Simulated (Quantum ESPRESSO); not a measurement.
Field gradients of AlInSb₂ from PBE PAW (JTH datasets; density from pw.x of a modified build of Quantum ESPRESSO, gradients reconstructed from it by a script). The input of pw.x:

```
&CONTROL
  calculation = 'scf'
  prefix = 'x'
  pseudo_dir = './pseudo'
  outdir = './out'
  tprnfor = .true.
/
&SYSTEM
  ibrav = 0
  nat = 4
  ntyp = 3
  ecutwfc = 40
  ecutrho = 160
  occupations = 'smearing'
  smearing = 'fd'
  degauss = 0.006
  nbnd = 33
/
&ELECTRONS
  mixing_beta = 0.4
  electron_maxstep = 150
  conv_thr = 1e-10
/
ATOMIC_SPECIES
Al 26.982 Al.GGA_PBE-JTH.UPF
In 114.818 In.GGA_PBE-JTH.UPF
Sb 121.760 Sb.GGA_PBE-JTH.UPF
CELL_PARAMETERS angstrom
    4.506170000000     0.000000000000     0.000000000000
    0.000000000000     4.506170000000     0.000000000000
    0.000000000000     0.000000000000     6.348820000000
ATOMIC_POSITIONS crystal
Al     0.000000000000     0.000000000000     0.000000000000
In     0.500000000000     0.500000000000     0.500000000000
Sb     0.000000000000     0.500000000000     0.233370000000
Sb     0.500000000000     0.000000000000     0.766630000000
K_POINTS automatic
5 5 4 0 0 0
```
The geometry is a computed Materials Project entry, not a measured one. It is AlInSb2 in P-4m2; whether this form has been observed was not checked. Stability against distortions was not tested.

Vzz is the sum of three terms, each taken along its main axis: the smooth valence density, the ions (nucleus and frozen core) with the augmentation charges of all other spheres, and the all-electron minus smooth density in the atom's own sphere. The split hangs on the datasets.  Cores are frozen. Against all-electron runs on small test molecules, this scheme's |Vzz| missed by −7 % on Al, −17 % on In. Sb had no test against all-electron runs. Spin–orbit coupling is left out, a limit on In, Sb.

```
site             smooth valence density  ions and other spheres  own sphere  Vzz (a.u.)
---------------  ----------------------  ----------------------  ----------  ----------
Al (atom 1)                       0.003                   0.003         [?]         [?]
In (atom 2)                       0.007                  -0.007         [?]         [?]
Sb (atoms 3, 4)                   0.043                  -0.048         [?]         [?]
```

Task: Complete the blanks.

Result: 
- Al (atom 1), own sphere: 0.046
- Al (atom 1), Vzz (a.u.): 0.053
- In (atom 2), own sphere: -0.090
- In (atom 2), Vzz (a.u.): -0.091
- Sb (atoms 3, 4), own sphere: -0.283
- Sb (atoms 3, 4), Vzz (a.u.): -0.287
